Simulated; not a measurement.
ScSi:
```
ScSi
1.0
    1.99703    -4.94652     0.00000
    1.99703     4.94652     0.00000
    0.00000     0.00000     3.66074
Sc Si
2 2
Direct
  0.13911   0.86089   0.75000
  0.86089   0.13911   0.25000
  0.41919   0.58081   0.75000
  0.58081   0.41919   0.25000
```

Relaxed with r²SCAN.

Task: Decompose the optical modes at the zone centre into irreducible representations, and say which are infrared and Raman allowed.

Result: Point group mmm: Γ_opt = 2Ag + 2B1g + B1u + B2u + 2B3g + B3u. Infrared: B1u, B2u, B3u. Raman: Ag, B1g, B3g.

Task: Assign frequencies (DFPT, r²SCAN (plane waves, PAW)).

Result: B1g 193, B3g 215, Ag 222, B2u 284, B1u 305, B1g 326, B3u 347, Ag 385, B3g 394 cm⁻¹.

Subscripts of B labels follow the axes of the standard setting.

Space group Cmcm. The first step of the workflow began from a Materials Project structure, measured or hypothetical; the Crystallography Open Database copy checked does not list it. Its standing as an ambient phase is unchecked. Symmetry was held in the r²SCAN relaxation; of distortions, only those at the zone centre were tested. The run is not spin-polarised. As this level gives no gap, phonon frequencies hold no LO–TO term and depend on the k-mesh and smearing (Fermi–Dirac, 0.1 eV here).

Potentials: the later of the program's two PAW sets.
